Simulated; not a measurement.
**Question.** YSi$_{2}$ in space group P6/mmm (No. 191; Y on 1a, Si on 2d) is relaxed with the unnamed program at the LDA level (PAW). What lattice parameters of the conventional cell result?

**Answer.** a = 4.027 Å, c = 3.876 Å.

**Question.** Is it a metal or does it have a gap at this level?

**Answer.** No gap at this level.

Its axis ratio c/a = 0.96 departs by over 6 % from that of the usual cell of this phase: another minimum, or an error of the functional. Symmetry was held in the LDA relaxation. At this level the phase is mechanically unstable. The run is not spin-polarised. Spin–orbit coupling is left out wherever it is not named.

Potentials: the later of the program's two PAW sets.
